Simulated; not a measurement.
SnSb:
```
CELL_PARAMETERS angstrom
      0.00000     3.09377     3.09377
      3.09377     0.00000     3.09377
      3.09377     3.09377     0.00000
ATOMIC_POSITIONS crystal
  Sn 0.00000 0.00000 0.00000
  Sb 0.50000 0.50000 0.50000
```

Relaxed with PBE. Special points in fractions of this cell's reciprocal vectors: Γ (0.000, 0.000, 0.000); X (0.500, 0.000, 0.500); U (0.625, 0.250, 0.625); K (0.375, 0.375, 0.750); L (0.500, 0.500, 0.500); W (0.500, 0.250, 0.750).

Question: List the band energies nearest the Fermi level at these points for the unnamed program at the PBE level (PAW).

Answer: In eV from the Fermi level; about four levels below and three above (degenerate sets whole), none deeper than 8.9 eV; points with the same levels are listed once.

```
k                    below                above
-  -----------------------  -------------------
Γ  -2.59 -0.75 -0.75 -0.75       4.48 4.48 4.48
X  -5.55 -4.96 -2.78 -2.78       2.63 6.64 6.64
U  -6.91 -4.51 -2.21 -1.64       4.41 4.42 5.17
L        -7.92 -0.15 -0.15       0.93 0.93 1.23
W  -8.72 -6.90 -4.10 -4.10  0.93 1.72 5.69 5.69
```

Space group Fm-3m (rock salt). The workflow started from an entry of the Crystallography Open Database (COD), which files this formula under 2 space groups. Whether it is the stable phase at ambient conditions was not checked. Symmetry was held in the PBE relaxation; its stability against distortions is not shown here. Spin–orbit coupling is left out wherever it is not named.

Potentials: the later of the program's two PAW sets.
